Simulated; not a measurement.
ZrS2 (CdI2 type), relaxed with PBE+D3(BJ) (plane waves, PAW): a = b = 3.635 Å, c = 5.720 Å, α = β = 90.00°, γ = 120.00°.

- gap (eV): 0.66
- ΔH_f (eV/atom): -1.59

Task: The same phase is relaxed and computed with r²SCAN in the same code. What are the cell and these values now?

Result: a = b = 3.6913 Å, c = 6.0995 Å, α = β = 90.00°, γ = 120.00°.

- gap (eV): 1.37
- ΔH_f (eV/atom): -1.80

Weakly bound layers, chains or molecules computed without a dispersion correction, so cells and soft constants are ill determined: ZrS2, CdI2 type with r²SCAN. All cells were relaxed under the symmetry of their starts (and spin orders); stability against distortions was not tested throughout. Rows with no word on spin ran without spin polarisation. Scalar-relativistic: spin–orbit coupling is off unless named, which matters more the heavier the elements.

Potentials: the later of the program's two PAW sets.

The program is a plane-wave DFT code.

Formation energies count from the lowest solids of the elements computed at the same level, not from gases.
